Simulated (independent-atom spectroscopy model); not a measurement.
X-ray reflectivity of MgO / WO₃ / Si

Simulated: specular X-ray reflectivity by Parratt recursion with Névot-Croce roughness and Henke factors; no beam divergence or background; θ is the grazing angle of incidence, not 2θ. Photon energy 8047.8 eV; layers from the top.

```
layer  density (g/cm³)  thickness (nm)  roughness of its top (nm)
  MgO             3.09            18.6                       0.72
  WO₃             6.57            24.2                       0.46
   Si             2.33       substrate                        0.2
```

| θ (°) | log₁₀ R |
| --- | --- |
| 0.07 | 0.00 |
| 0.09 | 0.00 |
| 0.11 | 0.00 |
| 0.13 | -0.01 |
| 0.15 | -0.01 |
| 0.17 | -0.01 |
| 0.19 | -0.01 |
| 0.21 | -0.01 |
| 0.23 | -0.02 |
| 0.25 | -0.03 |
| 0.27 | -0.06 |
| 0.29 | -0.19 |
| 0.31 | -0.41 |
| 0.33 | -0.32 |
| 0.35 | -0.48 |
| 0.37 | -1.17 |
| 0.39 | -1.23 |
| 0.41 | -1.25 |
| 0.43 | -1.80 |
| 0.45 | -1.95 |
| 0.47 | -1.80 |
| 0.49 | -2.19 |
| 0.51 | -2.52 |
| 0.53 | -1.84 |
| 0.55 | -1.65 |
| 0.57 | -1.79 |
| 0.59 | -2.31 |
| 0.61 | -4.20 |
| 0.63 | -2.99 |
| 0.65 | -2.85 |
| 0.67 | -3.54 |
| 0.69 | -3.11 |
| 0.71 | -2.47 |
| 0.73 | -2.30 |
| 0.75 | -2.42 |
| 0.77 | -2.88 |
| 0.79 | -3.78 |
| 0.81 | -3.17 |
| 0.83 | -2.91 |
| 0.85 | -3.04 |
| 0.87 | -3.43 |
| 0.89 | -3.35 |
| 0.91 | -3.05 |
| 0.93 | -3.02 |
| 0.95 | -3.33 |
| 0.97 | -4.20 |
| 0.99 | -3.66 |
| 1.01 | -3.18 |
| 1.03 | -3.09 |
| 1.05 | -3.27 |
| 1.07 | -3.70 |
| 1.09 | -4.02 |
| 1.11 | -3.81 |
| 1.13 | -3.85 |
| 1.15 | -4.45 |
| 1.17 | -4.86 |
| 1.19 | -3.76 |
| 1.21 | -3.44 |
| 1.23 | -3.40 |
| 1.25 | -3.61 |

The reflectivity stays below one half from 0.31° on. Away from its ends the grid shows 10 minima deeper than 0.02 in log₁₀ R, and log₁₀ R is -3.6 at 1.25°.
